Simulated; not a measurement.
Input and command of a calculation (plane waves; scalar-relativistic PAW potentials unless the input names others):

```yaml
crystal:
  lattice:
    - [3.6613130151, 0.0, 0.0]
    - [-1.8306565075, 3.1707900823, 0.0]
    - [0.0, 0.0, 9.8360958135]
  atoms:
    - { symbol: Sr, position: [0.0, 0.0, 0.5] }
    - { symbol: Pb, position: [0.6666666667, 0.3333333333, 0.2095169063] }
    - { symbol: Pb, position: [0.3333333333, 0.6666666667, 0.7904830937] }
    - { symbol: "N", position: [0.6666666667, 0.3333333333, 0.6780646786] }
    - { symbol: "N", position: [0.3333333333, 0.6666666667, 0.3219353214] }
basis:
  ecutwfc: 420
kpoints:
  mp_grid: { grid: [12, 12, 4] }
hamiltonian:
  xc: lda+u
scf:
  occupations: { method: gaussian, width: 0.05 }
  max_iter: 80
output:
  forces: true
  eigenvalues: true
  stress: true
```

```bash
dft run input.yaml --threads 1 --pin off --max-ram 1331MiB --backend cpu --events-out ev --progress --plain --runs-dir out
```

Question: What will the program do with this input?

Answer: The program refuses it, because of an unknown functional (hamiltonian.xc: "pbe" → "lda+u"). With the sound run's settings it is accepted.

Abridged log:
```
Error: YAML parse error: error: line 17 column 7: hamiltonian.xc: unknown variant `lda+u`, expected one of `lda`, `lda-pw`, `pw92`, `pbe`, `pbesol`, `rpbe`, `revpbe`, `blyp`, `pbe0`, `revpbe0`, `b3lyp`, `b3lyp5`, `hse06`, `wpbeh`, `hiss`, `lc_wpbe`, `cam_b3lyp`, `hf`, `r2scan`, `r2scanh`, `r2scan0`, `r2scan50`
  --> <input>:17:7
   |
15 |   mp_grid: { grid: [12, 12, 4] }
16 | hamiltonian:
17 |   xc: lda+u
   |       ^ hamiltonian.xc: unknown variant `lda+u`, expected one of `lda`, `lda-pw`, `pw92`, `pbe`, `pbesol`, `rpbe`, `revpbe`, `blyp`, `pbe0`, `revpbe0`, `b3lyp`, `b3lyp5`, `hse06`, `wpbeh`, `hiss`, `lc_wpbe`, `cam_b3lyp`, `hf`, `r2scan`, `r2scanh`, `r2scan0`, `r2scan50`
18 | scf:
19 |   occupations: { method: gaussian, width: 0.05 }
   |
```